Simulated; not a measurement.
Crystals of one structure type (fluorite or antifluorite type), relaxed and computed with DFT-PBE with PAW potentials.

```tsv
crystal	a (Å)	ΔH_f (eV/atom)	B₀ by P(V) fit (GPa)	spin order and moments (μB)
TiGe2	6.180	0.07	77.5	not spin-polarised
VGe2	6.052	0.26	82.9	ferromagnetic; net 0.74 per atom; largest site about 2.3
CrGe2	6.008	0.24	79.4	ferromagnetic; net 1.07 per atom; largest site about 3.3
MnGe2	5.870	0.13	85.0	ferromagnetic; net 0.78 per atom; largest site about 2.5
Ge2Mo	6.097	0.47	111	not spin-polarised
Ge2Pd	?	?	?	not spin-polarised
Ge2W	6.130	0.70	117	not spin-polarised
```

Question: Fill in the missing entries.

Answer: 
- Ge2Pd, a (Å): 6.077
- Ge2Pd, ΔH_f (eV/atom): -0.21
- Ge2Pd, B₀ by P(V) fit (GPa): 99.5

Spin orders computed, not proven ground states: VGe2, fluorite or antifluorite type ferromagnetic; CrGe2, fluorite or antifluorite type ferromagnetic; MnGe2, fluorite or antifluorite type ferromagnetic. Constructed cells (a structure type filled with these elements, in neither database checked): TiGe2, fluorite or antifluorite type; VGe2, fluorite or antifluorite type; CrGe2, fluorite or antifluorite type; MnGe2, fluorite or antifluorite type; Ge2Mo, fluorite or antifluorite type; Ge2Pd, fluorite or antifluorite type; Ge2W, fluorite or antifluorite type. All cells were relaxed under the symmetry of their starts (and spin orders); stability against distortions was not tested throughout. Rows with no word on spin ran without spin polarisation. Scalar-relativistic: spin–orbit coupling is off unless named, which matters more the heavier the elements.

Potentials: the later of the program's two PAW sets.

Formation energies count from the lowest solids of the elements computed at the same level, not from gases.
